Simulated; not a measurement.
## Vacancy on the Sb site of rocksalt-structured ThSb

Level of theory: DFT, PBE, scalar-relativistic, no spin polarisation; plane waves to 420 eV with PAW datasets, 2×2×2 k-mesh, Gaussian smearing of 0.05 eV. The datasets are the program's generated set soft_2.

The start was a prototype's sites filled with these elements; the Crystallography Open Database holds the compound in this structure.

One Sb atom is removed from a 2×2×2 supercell (16 sites) at the volume of the relaxed crystal; the cell stays neutral and its atoms are relaxed. The perfect supercell:

```
CELL_PARAMETERS angstrom
0.00000 6.37085 6.37085
6.37085 0.00000 6.37085
6.37085 6.37085 0.00000
ATOMIC_POSITIONS crystal
Th 0.25000 0.25000 0.25000
Sb 0.00000 0.00000 0.00000
Th 0.25000 0.25000 0.75000
Sb 0.00000 0.00000 0.50000
Th 0.25000 0.75000 0.25000
Sb 0.00000 0.50000 0.00000
Th 0.25000 0.75000 0.75000
Sb 0.00000 0.50000 0.50000
Th 0.75000 0.25000 0.25000
Sb 0.50000 0.00000 0.00000
Th 0.75000 0.25000 0.75000
Sb 0.50000 0.00000 0.50000
Th 0.75000 0.75000 0.25000
Sb 0.50000 0.50000 0.00000
Th 0.75000 0.75000 0.75000
Sb 0.50000 0.50000 0.50000
```

Question: What does it cost to form the vacancy, with the atom put into elemental Sb in its standard state?

Answer: 3.72 eV. So small a cell and so coarse a mesh can leave errors of tenths of an eV, and no corrections are included. The vacancy's nearest images are 9.0 Å away.

The relaxed cell with the vacancy (pressure -2.0 GPa against -0.1 GPa without it; gap zero (metallic) against zero (metallic)):

```xyz
15
Lattice="0.0000 6.3708 6.3708 6.3708 0.0000 6.3708 6.3708 6.3708 0.0000" Properties=species:S:1:pos:R:3 pbc="T T T"
Th    3.1955    3.1854    3.1854
Sb    0.0000    0.0000    0.0000
Th    6.3708    6.3608    3.1854
Sb    3.1854    3.1854    0.0000
Th    6.3708    3.1854    6.3608
Sb    3.1854    0.0000    3.1854
Th    9.5563    6.3708    6.3708
Th    3.1854    6.3708    6.3708
Sb    0.0000    3.1854    3.1854
Th    6.3708    9.5563    6.3809
Sb    3.1854    6.3708    3.1854
Th    6.3708    6.3809    9.5563
Sb    3.1854    3.1854    6.3708
Th    9.5462    9.5563    9.5563
Sb    6.3708    6.3708    6.3708
```

A hop into the vacancy was tried too, but its band gave no sound barrier (unconverged, held by symmetry or too near the vacancy's images), so it is left out.

No spin–orbit coupling, a notable omission for heavy elements. The cell is a metal with an odd number of electrons, and spin polarisation wasn't tried. The k-mesh is coarse, so small energy differences aren't converged.

Time and hardware: 3 timed runs behind this (inputs of 15 to 16 atoms) needed 1.9 s to 2.9 min of wall time each, on 8 threads of Arm Neoverse V1. For example: PBE single point (16 atoms), 1.9 s; PBE relaxation (15 atoms), 7.5 s. Launch command: `dft run input.yaml --threads 8 --pin off --max-ram 12288MiB --backend cpu --events-out ev --progress --plain --runs-dir out`. This isn't a like-for-like benchmark. The hosts were shared, and the program was a development build.
